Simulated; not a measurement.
Input:

Input:
```yaml
crystal:
  lattice:
    - [2.2217004418, 1.2826993482, 7.2764260107]
    - [-2.2217004418, 1.2826993482, 7.2764260107]
    - [0.0, -2.5653986963, 7.2764260107]
  atoms:
    - { symbol: Zn, position: [0.5010406145, 0.5010406145, 0.5010406145] }
    - { symbol: Hg, position: [0.998067558, 0.998067558, 0.998067558] }
    - { symbol: Te, position: [0.8700918218, 0.8700918218, 0.8700918218] }
    - { symbol: Te, position: [0.3807860057, 0.3807860057, 0.3807860057] }
kpoints:
  mp_grid: { grid: [11, 11, 11] }
basis: { xc_grid: 2 }
hamiltonian:
  xc: pbesol
  pseudopotentials: { kind: paw }
scf:
  occupations: { method: gaussian, width: 0.05 }
relax:
  f_tol: 0.002
  max_steps: 60
  cell: { stress_tol: 0.008 }
output: { eigenvalues: true }
```

Output (shortened):

```
basis.fft_grid_basis auto: the FFT boxes are laid along the combinations [[1, 0, -1], [0, 1, -1], [0, 0, 1]] of the cell's own vectors, 4.443, 4.443 and 7.715 …
Pseudopotential: Zn, paw, valence charge 12
Pseudopotential: Hg, paw, valence charge 20
Pseudopotential: Te, paw, valence charge 16
Functional definition: PBEsol
Crystal: 4 atoms, lattice volume = 124.417 Å³
Basis set: ecut = 420 eV, 2437 PW (Γ), FFT grids on a1−a3, a2−a3, a3, exchange–correlation on 60×60×108 points (8 copies of the dense FFT grid, shifted against one another)
Bands: 39, of which v1, the nominal top of the filled ones, is band 32 counted from 1 (31 counted from 0)
Symmetry: 6 space group operations
Space group: R3m (ITA 160), of the structure as read, at distance tolerance 5.0e-5 Å
k-points: 146 of 1331 (time reversal used)
SCF iter   1: F=—  HF=-30752.960039 eV  |F-HF|=—  |Δ(HF+E_count)|=         —  Δρ=2.96e-3  dr2=1.68e-2  ethr=1.77e-3  ⟨swp⟩=7.6  Hψ=24179  notcnv=0  defer=24
preconditioner: auto → Resta (q_TF=auto, 2.442 Å⁻¹)
SCF iter   2: F=—  HF=-30752.955829 eV  |F-HF|=—  |Δ(HF+E_count)|=   4.21e-3  Δρ=1.42e-3  dr2=5.07e-3  ethr=2.63e-5  ⟨swp⟩=2.0  Hψ=9788  notcnv=0  defer=161
SCF iter   3: F=—  HF=-30752.955649 eV  |F-HF|=—  |Δ(HF+E_count)|=   1.80e-4  Δρ=1.12e-3  dr2=1.29e-3  ethr=7.92e-6  ⟨swp⟩=2.0  Hψ=8018  notcnv=0  defer=161
SCF iter   4: F=—  HF=-30752.955283 eV  |F-HF|=—  |Δ(HF+E_count)|=   3.66e-4  Δρ=3.27e-4  dr2=1.87e-4  ethr=2.01e-6  ⟨swp⟩=2.0  Hψ=7633  notcnv=0  defer=161
SCF iter   5: F=—  HF=-30752.955403 eV  |F-HF|=—  |Δ(HF+E_count)|=   1.20e-4  Δρ=1.26e-4  dr2=4.19e-5  ethr=2.92e-7  ⟨swp⟩=2.0  Hψ=9439  notcnv=0  defer=161
SCF iter   6: F=—  HF=-30752.955444 eV  |F-HF|=—  |Δ(HF+E_count)|=   4.12e-5  Δρ=5.58e-5  dr2=4.03e-6  ethr=6.55e-8  ⟨swp⟩=2.0  Hψ=8025  notcnv=0  defer=161
SCF iter   7: F=—  HF=-30752.955451 eV  |F-HF|=—  |Δ(HF+E_count)|=   6.89e-6  Δρ=1.36e-5  dr2=2.91e-7  ethr=6.30e-9  ⟨swp⟩=2.0  Hψ=8025  notcnv=0  defer=161
SCF iter   8: F=-30752.955452 eV  HF=-30752.955452 eV  |F-HF|=3.10e-8  |Δ(HF+E_count)|=   3.48e-7  Δρ=4.71e-6  dr2=2.82e-8  ethr=1.56e-10  ⟨swp⟩=10.3  Hψ=27183  notcnv=0
SCF 1 converged in 8 iterations: F = -30752.955452 eV  dr2 = 2.82e-8
relax step   1: F+E_penalty+E_count = -30752.95545171 eV  Δ(F+E_penalty+E_count) = +0.000e0 eV  max|allowed force component| = 1.155e-3 eV/Å  Δτ_max = 0.0000 Å  P = -0.007 GPa  Ω = 124.417 Å³  (8 SCF iters, dr2 threshold 1.00e-7 eV, accepted)
Crystal: 4 atoms, lattice volume = 124.417 Å³
iter 1 solved again at ethr=3.95e-7 eV; its pass at ethr=3.10e-3 eV (dr2=2.53e-4 eV) is discarded
SCF iter   1: F=—  HF=-30752.955447 eV  |F-HF|=—  |Δ(HF+E_count)|=         —  Δρ=4.71e-6  dr2=2.62e-8  ethr=3.95e-7  ⟨swp⟩=3.2  Hψ=38929  notcnv=0
preconditioner: auto → Resta (q_TF=auto, 2.442 Å⁻¹)
SCF iter   2: F=—  HF=-30752.955452 eV  |F-HF|=—  |Δ(HF+E_count)|=   5.08e-6  Δρ=2.45e-6  dr2=1.07e-8  ethr=4.09e-11  ⟨swp⟩=3.5  Hψ=13045  notcnv=0
SCF iter   3: F=—  HF=-30752.955452 eV  |F-HF|=—  |Δ(HF+E_count)|=   1.90e-8  Δρ=1.40e-6  dr2=2.93e-9  ethr=1.66e-11  ⟨swp⟩=2.0  Hψ=8220  notcnv=0
SCF iter   4: F=—  HF=-30752.955452 eV  |F-HF|=—  |Δ(HF+E_count)|=   3.54e-9  Δρ=8.70e-7  dr2=8.10e-10  ethr=4.58e-12  ⟨swp⟩=2.0  Hψ=8196  notcnv=0
SCF iter   5: F=—  HF=-30752.955452 eV  |F-HF|=—  |Δ(HF+E_count)|=  4.07e-10  Δρ=2.67e-7  dr2=1.63e-10  ethr=1.27e-12  ⟨swp⟩=2.0  Hψ=8078  notcnv=0
SCF iter   6: F=—  HF=-30752.955452 eV  |F-HF|=—  |Δ(HF+E_count)|=  1.60e-10  Δρ=9.95e-8  dr2=2.05e-11  ethr=1.00e-12  ⟨swp⟩=2.0  Hψ=6270  notcnv=0
SCF iter   7: F=—  HF=-30752.955452 eV  |F-HF|=—  |Δ(HF+E_count)|=  1.82e-11  Δρ=2.96e-8  dr2=1.53e-12  ethr=1.00e-12  ⟨swp⟩=1.0  Hψ=5694  notcnv=0
SCF iter   8: F=-30752.955452 eV  HF=-30752.955452 eV  |F-HF|=0.00e0  |Δ(HF+E_count)|=  3.64e-12  Δρ=6.27e-9  dr2=4.06e-14  ethr=1.00e-12  ⟨swp⟩=5.1  Hψ=21633  notcnv=0
SCF 2 converged in 8 iterations: F = -30752.955452 eV  dr2 = 4.06e-14
relax step   2: F+E_penalty+E_count = -30752.95545172 eV  Δ(F+E_penalty+E_count) = -1.285e-8 eV  max|allowed force component| = 1.180e-3 eV/Å  Δτ_max = 0.0000 Å  P = -0.007 GPa  Ω = 124.417 Å³  stress off target by 7.69e-3 GPa  SCF on the basis re-selected at …
basis re-selected at this cell: Δ(F+E_penalty+E_count) = -1.285e-8 eV, ΔP = +0.000 GPa vs the last step
the relaxation is at rest under the 6 symmetry operations that the run kept from its start: a minimum is not shown …
SCF converged after 8 iterations
Free energy (F): -30752.955452 eV
Harris-Foulkes:  -30752.955452 eV  (|F-HF|=0.00e0)
Internal energy: -30752.955370 eV  (E = F + TS)
E sigma→0 (E₀):  -30752.955411 eV
Entropy (-TS):   -0.000082 eV (-0.020 meV/atom)
Fermi energy:    7.931196 eV
--- Per-component energies (eV) ---
  E_band       = -1052.366417
  E_kinetic    = 1096.523326
  E_local      = -8182.415989  (includes V_loc(G=0)·N_el)
  E_nonlocal   = 75.687192
  E_hartree    = 4040.076621
  E_xc         = -600.784550
  E_vxc        = -521.831525  (∫ρ·V_xc dr)
  E_paw        = -20761.249836  (= ΣΔE_a)
  E_vpaw       = -1600.482814  (= ΣTr[D̂ρ^β])
  E_aug_tail   = 0.000150  (compensation charges beyond the density's cutoff)
  E_ewald      = -6422.667920
  E_core_change = 1.875637  (= ΣΔE_core)
  E_smearing   = -0.000082  (= −TS)
  E_closure    =  0.000000  (closes the sum)
  Σ components = -30752.955452   (vs F -30752.955452, Δ=0.00e0)
  [band-id]    e_kinetic+e_local+e_nonlocal+2·e_hartree+e_vxc+e_vpaw+e_augmentation_tail = -1052.366417   (vs E_band -1052.366417, Δ=2.86e-8)
--- Forces (eV/Å), atoms counted from 1 ---
  atom   1  Zn     0.00000000     0.00000000     0.00016840
  atom   2  Hg     0.00000000     0.00000000    -0.00118027
  atom   3  Te     0.00000000     0.00000000     0.00051496
  atom   4  Te     0.00000000     0.00000000     0.00049688
  max |Σ_I F_I| component: 2.93e-8 eV/Å
--- Stress (GPa, compression-positive) ---
       -0.007692       0.000000       0.000000
        0.000000      -0.007692       0.000000
        0.000000       0.000000      -0.005427
  P = ⅓ Tr σ = -0.0069 GPa (-0.069 kbar)
--- Band table (eV; the first three rows and the last of 146) ---
  k-point 0: bands = ["-106.9565", "-55.3668", "-55.3523", "-55.3523", "-28.7401", "-28.7287", "-28.7287", "-28.7154", "-28.7154", "-28.5778", "-28.5778", "-28.5753", "-28.5672", "-28.5672", "-4.1318", "-3.3893", "0.6389", "0.6598", "0.6598", "0.7460", …
  k-point 1: bands = ["-106.9565", "-55.3668", "-55.3523", "-55.3523", "-28.7401", "-28.7287", "-28.7287", "-28.7154", "-28.7153", "-28.5778", "-28.5777", "-28.5753", "-28.5673", "-28.5672", "-4.0871", "-3.3679", "0.6452", "0.6653", "0.6683", "0.7504", …
  k-point 2: bands = ["-106.9565", "-55.3667", "-55.3523", "-55.3523", "-28.7400", "-28.7288", "-28.7287", "-28.7154", "-28.7151", "-28.5779", "-28.5776", "-28.5752", "-28.5673", "-28.5671", "-3.9601", "-3.3128", "0.6582", "0.6887", "0.6907", "0.7630", …
  k-point 145: bands = ["-106.9565", "-55.3668", "-55.3523", "-55.3523", "-28.7401", "-28.7287", "-28.7287", "-28.7154", "-28.7153", "-28.5778", "-28.5777", "-28.5753", "-28.5673", "-28.5672", "-3.8246", "-3.6835", "0.6947", "0.6999", "0.7140", "0.7392", …
--- Relaxed structure (1 steps of the walk, 1 accepted, 1 SCFs on fresh bases) ---
  F+E_penalty+E_count = -30752.95545172 eV   max|allowed force component| = 1.180e-3 eV/Å   (the final SCF, on the basis selected at the relaxed cell)
  cell:  # Å, volume = 124.4170 Å³
    - [2.221700441830074, 1.28269934816597, 7.276426010697062]
    - [-2.221700441830074, 1.28269934816597, 7.276426010697062]
    - [0.0, -2.56539869628194, 7.276426010705876]
  atoms:
    - { symbol: Zn, position: [0.5010406145, 0.5010406145, 0.5010406145] }
    - { symbol: Hg, position: [0.998067558, 0.998067558, 0.998067558] }
    - { symbol: Te, position: [0.8700918218000001, 0.8700918218000001, 0.8700918218] }
    - { symbol: Te, position: [0.3807860057, 0.3807860057, 0.3807860057] }
```

Cost: about 3 core-minutes (a rough figure) on shared cores.

The first step of the workflow began from a Materials Project structure, measured or hypothetical; the Crystallography Open Database copy checked does not list it. Its standing as an ambient phase is unchecked. The cell was relaxed with PBEsol under the symmetry of its start; whether a distortion lowers the energy is not shown. Scalar-relativistic: spin–orbit coupling is off unless named, which matters more the heavier the elements.

Potentials: the later of the program's two PAW sets.

The program is a plane-wave DFT code.
